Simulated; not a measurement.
MgSe:
```
MgSe
1.0
    4.17183     0.00000     0.00000
   -2.08591     3.61291     0.00000
    0.00000     0.00000     6.71466
Mg Se
2 2
Direct
  0.66667   0.33333   0.49777
  0.33333   0.66667   0.99777
  0.66667   0.33333   0.87723
  0.33333   0.66667   0.37723
```

This is the LDA-relaxed structure.

Problem. All from plane-wave PAW LDA, unless another level is named. Predict the electron effective mass.

Solution. 0.18, 0.19, 0.19 mₑ (principal values).

Problem. Next, the valence-band maximum?

Solution. at Γ.

Problem. Give the weight of the conduction-edge state by species (Voronoi cells).

Solution. Mg 58 %, Se 42 %.

Space group P6_3mc (wurtzite). The first step of the workflow began from a Materials Project structure, measured or hypothetical; the Crystallography Open Database copy checked does not list it. COD files the formula under space group No. 225, so this cell is another polymorph or a model. Whether it is the stable phase at ambient conditions was not checked. The cell was relaxed with LDA under the symmetry of its start; whether a distortion lowers the energy is not shown. Scalar-relativistic: spin–orbit coupling is off unless named, which matters more the heavier the elements.

Potentials: the later of the program's two PAW sets.

Edges and masses are those of Kohn–Sham bands, whose gap is no quasiparticle gap.
